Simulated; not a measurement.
## Mn2B4W: competing structures

All numbers below come from an electronic-structure code, DFT PBE, scalar-relativistic, plane waves, PAW. All cells share a 420 eV cutoff and Γ-centred k meshes spaced at most about 0.3 Å⁻¹ (about 0.25 or finer for metals, 2π included). Spin is collinear in cells that carry moments; the others ran without spin or lost their moments.

Formation energies are uncorrected and refer to the elements' standard structures at the same level.

All energies are static (0 K, no zero-point motion). The comparison covers the computed candidates alone. These runs have no spin–orbit coupling, which can matter for W. The magnetic state reached may not be the lowest.

Invented guesses were relaxed alike, and ends that match in structure, energy and magnetic state were merged. ΔE counts from the first row. Coordination counts B atoms around Mn and W (those within 1.25 times the shortest such distance or 1.15 times the sum of covalent radii; a plus sign parts nearer from farther groups). The ends were matched against large subsets of the Crystallography Open Database and the Materials Project, so a missing match doesn't prove that a structure is unreported.

```csv
#,reached from,type and space group,atoms,Å³/atom,coordination,ΔE (meV/atom),gap on mesh (eV),moments,in databases
1,random cell,R32 (No. 155),7,9.5,"Mn 1+3+3, W 6",0,0.00,none,no match
2,random cell,Cmmm (No. 65),7,9.9,"Mn 8, W 4",189,0.00,none,no match
3,random cell,P6/mmm (No. 191),7,20.0,"Mn 3, W 2",2067,0.00,"parallel, 1.6 μB",no match
```

The lowest: Space group R32 (No. 155), trigonal, a = 4.917 Å, c = 9.512 Å. Mn has 1 B at 1.85 Å, 3 B at 2.07 Å, 3 B at 2.53 Å, 4 W at 2.85–2.91 Å and 3 Mn at 2.89 Å; B on a site of symmetry 2 has 1 B at 1.72 Å, 2 Mn at 2.07 Å and 2 W at 2.25 Å; B on a site of symmetry 32 has 3 B at 1.72 Å and 2 Mn at 1.85 Å; around W lie 6 B at 2.25 Å and 8 Mn at 2.85–2.91 Å. Its energy over the elements is +0.21 eV/atom. It can't be a ground state, since the elements alone are lower. An observed structure of this formula, if there is one, may be missing.

```cif
data_structure
_symmetry_space_group_name_H-M 'P 1'
_symmetry_Int_Tables_number 1
_cell_length_a 4.2560
_cell_length_b 4.2560
_cell_length_c 4.2560
_cell_angle_alpha 70.578
_cell_angle_beta 70.578
_cell_angle_gamma 70.578
_cell_volume 66.40
loop_
_atom_site_label
_atom_site_type_symbol
_atom_site_fract_x
_atom_site_fract_y
_atom_site_fract_z
_atom_site_occupancy
Mn1 Mn 0.30543 0.30543 0.30543 1
Mn2 Mn 0.69457 0.69457 0.69457 1
B1 B 0.15003 0.84997 0.50000 1
B2 B 0.50000 0.15003 0.84997 1
B3 B 0.84997 0.50000 0.15003 1
B4 B 0.50000 0.50000 0.50000 1
W1 W 0.00000 0.00000 0.00000 1
```

The second: Space group Cmmm (No. 65), orthorhombic, a = 4.859 Å, b = 5.608 Å, c = 5.089 Å. Mn is surrounded by 4 B at 2.03 Å, 4 B at 2.16 Å, 2 Mn at 2.40–2.46 Å, 2 Mn at 2.80 Å and 2 W at 2.81 Å; around B lie 1 B at 1.96 Å, 2 Mn at 2.03 Å, 2 Mn at 2.16 Å and 1 W at 2.18 Å; W is surrounded by 4 B at 2.18 Å and 4 Mn at 2.81 Å. Counting B atoms around Mn and W, the first has Mn 1+3+3, W 6 and the second has Mn 8, W 4. The first holds B–B units of three or more atoms (shortest 1.72 Å); the second holds B–B pairs (shortest 1.96 Å). Cells relaxed within their symmetry can be saddle points.

```yaml
crystal:
  lattice:
    - [2.42944, -2.80413, 0.00000]
    - [2.42944, 2.80413, 0.00000]
    - [0.00000, 0.00000, 5.08899]
  atoms:
    - { symbol: Mn, position: [0.75270, 0.75270, 0.50000] }
    - { symbol: Mn, position: [0.24730, 0.24730, 0.50000] }
    - { symbol: B, position: [0.73062, 0.26937, 0.30774] }
    - { symbol: B, position: [0.26937, 0.73062, 0.30774] }
    - { symbol: B, position: [0.26937, 0.73062, 0.69226] }
    - { symbol: B, position: [0.73062, 0.26937, 0.69226] }
    - { symbol: W, position: [0.00000, 0.00000, 0.00000] }
```

Some candidate types were left out of the draw beforehand, so a known form may be missing.
